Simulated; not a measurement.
## Energy ranking of GaHgS structures

Method: DFT PBE, scalar-relativistic, plane waves, PAW. All cells share a 420 eV cutoff and Γ-centred k meshes spaced at most about 0.3 Å⁻¹ (about 0.25 or finer for metals, 2π included). No spin polarisation.

Formation energies are uncorrected and refer to the elements' standard structures at the same level. The references include crystalline Hg.

All energies are static (0 K, no zero-point motion). Larger cells and other orderings weren't all tried, so the list isn't exhaustive. No dispersion correction is applied, so the spacing and binding between layers, chains or molecules are poorly described (P4/mmm at 36.6 Å³/atom), and this can change margins and order among such cells. These runs have no spin–orbit coupling, which can matter for Hg. In P4/mmm at 24.6 Å³/atom, P4/mmm at 36.6 Å³/atom, P-6m2 an odd number of electrons in the primitive cell allows no gap without spin; a larger cell or a magnetic state could open one. The reference form of S is held partly by dispersion forces, which this level lacks.

Invented guesses were relaxed alike, and ends that match in structure were merged. ΔE counts from the first row. Coordination counts S atoms around Ga and Hg (those within 1.25 times the shortest such distance or 1.15 times the sum of covalent radii; the shortest distance is added where it is long for a bond). The ends were matched against large subsets of the Crystallography Open Database and the Materials Project, so a missing match doesn't prove that a structure is unreported.

| # | reached from | type and space group | atoms | Å³/atom | coordination | ΔE (meV/atom) | gap on mesh (eV) | in databases |
| --- | --- | --- | --- | --- | --- | --- | --- | --- |
| 1 | DyCoC type (P4/mmm) | P4/mmm (No. 123) | 3 | 24.6 | Ga 4, Hg 8 from 3.9 Å | 0 | 0.00 | no match |
| 2 | random cell | P4/mmm (No. 123) | 3 | 36.6 | Ga 4, Hg 2 from 4.4 Å | 84 | 0.00 | no match |
| 3 | NdCuSi type (P-6m2) | P-6m2 (No. 187) | 3 | 22.8 | Ga 6 from 3.2 Å, Hg 6 from 3.2 Å | 460 | 0.00 | no match |

The lowest: Space group P4/mmm (No. 123), tetragonal, a = 3.548 Å, c = 5.868 Å. Around Ga lie 4 S at 2.51 Å and 2 Hg at 2.93 Å; around Hg lie 2 Ga at 2.93 Å; S is surrounded by 4 Ga at 2.51 Å. Its energy over the elements is −0.19 eV/atom. It lies below the elements, which doesn't yet make it stable against other compounds or structures. An observed structure of this formula, if there is one, may be missing.

```
Ga Hg S
1.0
     3.54751    0.00000    0.00000
     0.00000    3.54751    0.00000
     0.00000    0.00000    5.86789
Ga Hg S
1 1 1
Direct
  0.50000 0.50000 0.00000
  0.50000 0.50000 0.50000
  0.00000 0.00000 0.00000
```

The second: Space group P4/mmm (No. 123), tetragonal, a = 3.547 Å, c = 8.722 Å. Ga is surrounded by 4 S at 2.51 Å; around Hg lie 4 Hg at 3.55 Å; S is surrounded by 4 Ga at 2.51 Å. Counting S atoms around Ga and Hg, the first has Ga 4, Hg 8 from 3.9 Å and the second has Ga 4, Hg 2 from 4.4 Å. Shaken at random and relaxed again, row 1 came back. Cells without such a test can be saddle points.

```yaml
crystal:
  lattice:
    - [3.54731, 0.00000, 0.00000]
    - [0.00000, 3.54731, 0.00000]
    - [0.00000, 0.00000, 8.72160]
  atoms:
    - { symbol: Ga, position: [0.00000, 0.00000, 0.50000] }
    - { symbol: Hg, position: [0.50000, 0.50000, 0.00000] }
    - { symbol: S, position: [0.50000, 0.50000, 0.50000] }
```

Some types were kept out of the candidates beforehand, so the set may lack a known form.
